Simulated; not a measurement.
F (C2/c), relaxed with r²SCAN (plane waves, PAW): a = 5.098 Å, b = 3.393 Å, c = 6.586 Å, α = γ = 90.00°, β = 90.57°.

* **gap (eV)**: 3.97

Task: The same phase is relaxed and computed with LDA in the same code. What are the cell and these values now?

Result: a = 4.9045 Å, b = 3.0546 Å, c = 6.1116 Å, α = γ = 90.00°, β = 90.58°.

- gap (eV): 2.64

Gas or liquid at ambient conditions: F, C2/c (F on 8f). Weakly bound layers, chains or molecules computed without a dispersion correction, so cells and soft constants are ill determined: F, C2/c (F on 8f) with r²SCAN; F, C2/c (F on 8f) with LDA. All cells were relaxed under the symmetry of their starts (and spin orders); stability against distortions was not tested throughout.

Potentials: the later of the program's two PAW sets.

The program is a plane-wave DFT code.
